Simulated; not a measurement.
Name crystals whose computed values (the unnamed program at the r²SCAN level (PAW)) fall in these windows: Θ_D (K) 580 to 820; B₀ by P(V) fit (GPa) 200 to 240; ε∞ 3.4 to 4.3.



| crystal | Θ_D (K) | B₀ by P(V) fit (GPa) | ε∞ |
|---|---|---|---|
| ZrSiO4, I4_1/amd (Zr on 4a, Si on 4b, O on 16h) | 718 | 220 | 3.88 |
| GeO2, rutile | 768 | 239 | 4.01 |
Others may fit too.

All cells were relaxed under the symmetry of their starts (and spin orders); stability against distortions was not tested throughout. Rows with no word on spin ran without spin polarisation. Scalar-relativistic: spin–orbit coupling is off unless named, which matters more the heavier the elements.

Potentials: the later of the program's two PAW sets.
